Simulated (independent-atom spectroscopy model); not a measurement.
X-ray reflectivity of Ag / GaAs

Simulated: specular X-ray reflectivity by Parratt recursion with Névot-Croce roughness and Henke factors; no beam divergence or background; θ is the grazing angle of incidence, not 2θ. Photon energy 17479.3 eV; layers from the top.

| layer | density (g/cm³) | thickness (nm) | roughness of its top (nm) |
| --- | --- | --- | --- |
| Ag | 9.93 | 30.4 | 0.25 |
| GaAs | 5.32 | substrate | 0.81 |

(θ (°), log₁₀ R): (0.060, -0.01), (0.070, -0.01), (0.080, -0.01), (0.090, -0.01), (0.100, -0.01), (0.110, -0.01), (0.120, -0.02), (0.130, -0.02), (0.140, -0.02), (0.150, -0.03), (0.160, -0.03), (0.170, -0.04), (0.180, -0.05), (0.190, -0.09), (0.200, -0.36), (0.210, -0.74), (0.220, -0.64), (0.230, -1.15), (0.240, -1.43), (0.250, -1.09), (0.260, -1.15), (0.270, -1.54), (0.280, -1.98), (0.290, -1.67), (0.300, -1.51), (0.310, -1.61), (0.320, -1.95), (0.330, -2.33), (0.340, -2.12), (0.350, -1.92), (0.360, -1.92), (0.370, -2.12), (0.380, -2.47), (0.390, -2.60), (0.400, -2.37), (0.410, -2.24), (0.420, -2.28), (0.430, -2.49), (0.440, -2.78), (0.450, -2.84), (0.460, -2.65), (0.470, -2.54), (0.480, -2.58), (0.490, -2.75), (0.500, -2.99), (0.510, -3.07), (0.520, -2.93), (0.530, -2.82), (0.540, -2.83), (0.550, -2.96), (0.560, -3.16), (0.570, -3.27), (0.580, -3.19), (0.590, -3.08), (0.600, -3.07), (0.610, -3.15), (0.620, -3.31), (0.630, -3.44), (0.640, -3.42), (0.650, -3.33)

The reflectivity stays below one half from 0.2° on. Away from its ends the grid shows 9 minima deeper than 0.02 in log₁₀ R, and log₁₀ R is -3.3 at 0.65°.
